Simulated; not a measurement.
An input:

Input:
```yaml
crystal:
  lattice:
    - [0.0, 2.7978086944, 2.7978086944]
    - [2.7978086944, 0.0, 2.7978086944]
    - [2.7978086944, 2.7978086944, 0.0]
  atoms:
    - { symbol: Ru, position: [0.0, 0.0, 0.0] }
    - { symbol: Si, position: [0.25, 0.25, 0.25] }
    - { symbol: Si, position: [0.75, 0.75, 0.75] }
kpoints:
  mp_grid: { grid: [13, 13, 13] }
  band_path:
    path:
      - [[0.0, 0.0, 0.0], [0.5, 0.0, 0.5], [0.625, 0.25, 0.625]]  # Γ-X-U
      - [[0.375, 0.375, 0.75], [0.0, 0.0, 0.0], [0.5, 0.5, 0.5], [0.5, 0.25, 0.75], [0.5, 0.0, 0.5]]  # K-Γ-L-W-X
    npoints: 18
basis: { xc_grid: 2 }
hamiltonian:
  xc: lda
  pseudopotentials: { kind: paw }
scf:
  n_extra_bands: 8
  convergence: { dr2_threshold: 0.0000000001 }
  occupations: { method: gaussian, width: 0.05 }
checkpoint: { write: metal.run }
output:
  forces: true
  stress: true
  eigenvalues: true
  cutoff_correction: 700 eV
  dos:
    e_range: [-15.0, 12.0]
    de: 0.05
    nscf_kmesh: { grid: [19, 19, 19] }
    projected: { site_lists: { cell: [Ru, Si] } }
```

Question: How many symmetry operations and irreducible k-points will the run report?

Answer: 48 operations, 84 of 2197 k-points.

Question: With a cutoff of 420 eV, how many plane waves at Γ?

Answer: 869.

It took around 9 core-seconds (rough) on shared server cores.

Space group Fm-3m (fluorite or antifluorite type). A made-up cell: these elements were put on the sites of a structure type; the Crystallography Open Database copy checked does not list it. Whether it is the stable phase at ambient conditions was not checked. The LDA relaxation kept the symmetry of its start; whether a distortion lowers the energy is not shown. The run is not spin-polarised.

Potentials: the later of the program's two PAW sets.

The program is a plane-wave DFT code.
